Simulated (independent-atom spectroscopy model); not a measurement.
Calculated for a thin film: kinematic factor at the mean atomic weight, Rutherford cross section in the laboratory frame with L'Ecuyer screening, area = atoms × cross section. Energy loss, isotope splitting and nuclear resonances are left out, resolution is ideal, and atoms about as light as the ion give no peak. Conditions: 0.3 MeV ¹H ions, scattering angle 150°.

Q: Which composition gives this spectrum?

```
energy (keV)  relative intensity
       237.1                0.98
       266.8                 2.0
       294.7               100.0
```

In this model the signal per atom, relative to the largest, is 0.00978 for the peak at 237.1, 0.0392 for the peak at 266.8, 1.00 for the peak at 294.7.

A. Bi₃S₃O₂
B. Bi₂S₂O
C. Bi₂SO₂
D. Bi₂S₂O₃

A: C. Assignments: 237.1 O, 266.8 S, 294.7 Bi. Intensity over signal per atom gives O 0.98/0.00978 ≈ 100, S 2.0/0.0392 ≈ 50, Bi 100.0/1.00 ≈ 100, in the ratio 2 : 1 : 2.
